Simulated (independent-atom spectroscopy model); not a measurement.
Simulated survey. Each area is atoms × Dirac-Hartree-Slater cross section × dipole angular factor (unpolarised light) × TPP-2M mean free path, with flat transmission and tabulated elemental binding energies, so there are no chemical shifts. The TPP-2M gap parameter is set to 0, which shortens the paths if the solid is an insulator. Listed are full shells bound by more than 14 eV, with kinetic energy above 150 eV and area above 1 % of the strongest (a doublet is listed only if both partners pass the cuts on binding and kinetic energy, and then whole if its stronger partner passes 1 %); Auger lines and the 2s levels of N, O and F are left out, and shallow levels are bands in real solids. Conditions: photon energy 1486.7 eV, 45° between source and analyser; density 8.666 g/cm³.

Question: Which composition gives this spectrum?

```
binding energy (eV)  relative intensity
               22.6                 1.9
               23.8                13.2
               26.9                 9.4
               28.7                0.93
               69.0                 6.3
               70.0                 4.3
               92.6                 9.9
              119.0                 3.7
              150.5                37.9
              157.0               100.0
              159.3                 3.6
              162.3                78.4
              182.0                10.9
              189.0                 5.6
              257.0                 4.6
              284.1                12.4
              322.4                 5.6
              396.0                 4.3
              440.1                80.3
              464.0                54.8
              532.0                28.4
              678.8                32.0
              805.2                 9.1
              939.0                 6.9
             1241.1                60.1
             1276.9                38.9
```

In this model the signal per atom, relative to the largest, is 1.00 for the peak at 1241.1, 0.832 for the peak at 157.0, 0.181 for the peak at 182.0, 0.118 for the peak at 532.0.

A. TbBi₂BrO₄
B. Tb₂Bi₂BrO₄
C. Tb₂Bi₃BrO₂
D. Tb₃Bi₂Br₃O₆

Answer: A. Assignments: 22.6 Tb 5p3/2, 23.8 Bi 5d5/2, 26.9 Bi 5d3/2, 28.7 Tb 5p1/2, 69.0 Br 3d5/2, 70.0 Br 3d3/2, 92.6 Bi 5p3/2, 119.0 Bi 5p1/2, 150.5 Tb 4d, 157.0 Bi 4f7/2, 159.3 Bi 5s, 162.3 Bi 4f5/2, 182.0 Br 3p3/2, 189.0 Br 3p1/2, 257.0 Br 3s, 284.1 Tb 4p3/2, 322.4 Tb 4p1/2, 396.0 Tb 4s, 440.1 Bi 4d5/2, 464.0 Bi 4d3/2, 532.0 O 1s, 678.8 Bi 4p3/2, 805.2 Bi 4p1/2, 939.0 Bi 4s, 1241.1 Tb 3d5/2, 1276.9 Tb 3d3/2. Intensity over signal per atom gives Tb 60.1/1.00 ≈ 60, Bi 100.0/0.832 ≈ 120, Br 10.9/0.181 ≈ 60, O 28.4/0.118 ≈ 240, in the ratio 1 : 2 : 1 : 4.
